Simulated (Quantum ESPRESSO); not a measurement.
Field gradients of Tl4IBr3 from PBE PAW (JTH datasets; density from pw.x of a modified build of Quantum ESPRESSO, gradients reconstructed from it by a script). The input of pw.x:

```
&CONTROL
  calculation = 'scf'
  prefix = 'x'
  pseudo_dir = './pseudo'
  outdir = './out'
  tprnfor = .true.
/
&SYSTEM
  ibrav = 0
  nat = 8
  ntyp = 3
  ecutwfc = 40
  ecutrho = 160
  occupations = 'fixed'
  nbnd = 44
/
&ELECTRONS
  conv_thr = 1e-11
/
ATOMIC_SPECIES
Tl 204.380 Tl.GGA_PBE-JTH.UPF
I 126.904 I.GGA_PBE-JTH.UPF
Br 79.904 Br.GGA_PBE-JTH.UPF
CELL_PARAMETERS angstrom
    6.835285671000     0.000000000000     0.000000000000
    0.000000000000     6.835285671000     0.000000000000
    0.000000000000     0.000000000000     6.835285671000
ATOMIC_POSITIONS crystal
Tl     0.000000000000     0.000000000000     0.000000000000
I      0.500000000000     0.000000000000     0.000000000000
Tl     0.000000000000     0.500000000000     0.500000000000
Br     0.500000000000     0.500000000000     0.500000000000
Tl     0.500000000000     0.000000000000     0.500000000000
Br     0.000000000000     0.000000000000     0.500000000000
Tl     0.500000000000     0.500000000000     0.000000000000
Br     0.000000000000     0.500000000000     0.000000000000
K_POINTS automatic
4 4 4 0 0 0
```
The cell was made here from a computed Materials Project entry: one of 4 Br replaced by I, cell and atoms relaxed (PBE without dispersion, pw.x of Quantum ESPRESSO, symmetry kept). The parent is TlBr in Fm-3m; whether this form has been observed was not checked. The swapped cell is a model, not a known phase. Stability against distortions was not tested.

Vzz is the sum of three terms, each taken along its main axis: the smooth valence density, the ions (nucleus and frozen core) with the augmentation charges of all other spheres, and the all-electron minus smooth density in the atom's own sphere. The split hangs on the datasets.  Cores are frozen. Tl had no test against all-electron runs. Spin–orbit coupling is left out, a limit on Tl.

```
site                 smooth valence density  ions and other spheres  own sphere  Vzz (a.u.)
-------------------  ----------------------  ----------------------  ----------  ----------
Tl1 (atoms 1, 5, 7)                  -0.002                   0.001         ___         ___
```

### Question
Fill in the missing entries.

### Answer

- Tl1 (atoms 1, 5, 7), own sphere: -0.761
- Tl1 (atoms 1, 5, 7), Vzz (a.u.): -0.762
